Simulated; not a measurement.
With PBEsol (plane waves, PAW), GaPd3N in the anti-perovskite structure (Pm-3m) relaxes to a = 4.085 Å. Ga has 12 nearest neighbours from 2.89 Å (cuboctahedral); N has 6 nearest neighbours from 2.04 Å (octahedral). Against the elements it lies at 0.066 eV/atom, with no fitted shifts.

Electronic character: metallic (no gap). Gap from PBEsol with spin–orbit coupling: none (metallic).

The bulk modulus is 185 GPa. The relaxed-ion elastic constants in GPa are C11 = 283, C12 = 136, C44 = 18.1. The elastic constants imply a Debye temperature near 260 K. The highest mode at Γ lies at 519 cm⁻¹.

The start of the workflow was typed in or built on a structure type; neither database checked (COD, Materials Project) lists it. Its standing as an ambient phase is unchecked. The PBEsol relaxation kept the symmetry of its start. At this level the phase is dynamically unstable (imaginary phonons). The run is not spin-polarised. As this level gives no gap, shear constants depend on the k-mesh and smearing (Fermi–Dirac, 0.1 eV here). As this level gives no gap, phonon frequencies hold no LO–TO term and depend on the k-mesh and smearing (Fermi–Dirac, 0.1 eV here). The references are the lowest solids computed at this level, not always the standard phases (solids in place of the gases). Spin–orbit coupling is left out wherever it is not named.

Potentials: the earlier of the program's two PAW sets. The files were generated under PBE; for other functionals the program regenerates the frozen cores, and for LDA and PBEsol the local potential too.
